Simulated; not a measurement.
The relaxed structure here is a generated cell of Sn: the first start was made by placing the elements on the sites of a structure type, and the end was not matched to a known phase here, so it may be hypothetical. Known forms of Sn include space group No. 141, 227.

One stationary structure of Sn. Calculation: r2SCAN (plane waves to 500 eV, PAW, scalar-relativistic).

```xyz
1
Lattice="1.6447 -2.7564 0.0000 1.6447 2.7564 0.0000 0.0000 0.0000 3.0439" Properties=species:S:1:pos:R:3 pbc="T T T"
Sn     0.0000     0.0000     0.0000
```

### Question
Find the space group and the Wyckoff positions (tolerance 0.01 Å).

### Answer
Space group Cmmm (No. 65); a = 3.289 Å, b = 5.513 Å, c = 3.044 Å, α = 90.00°, β = 90.00°, γ = 90.00°

| atom | site | symmetry | x | y | z |
|---|---|---|---|---|---|
| Sn | 2a | mmm | 0.0000 | 0.0000 | 0.0000 |

### Question
Give the shortest distances between elements (the closest pairs, up to four, under 3.6 Å).

### Answer
Sn–Sn 3.04 Å.

* **Volume per atom**: 27.60 Å³
* **Band gap**: no gap (metallic)
* **Density of states at the Fermi level**: about 0.50 states/eV/atom (0.05 eV Fermi–Dirac broadening, 16×16×15 k-mesh)

No spin polarisation in the result.

It was reached from a disturbed copy of a P6₃/mmc (No. 194) cell (AFLOW prototype A_hP4_194_ac (A3', as in La)), against which it lies -0.11 eV/atom.
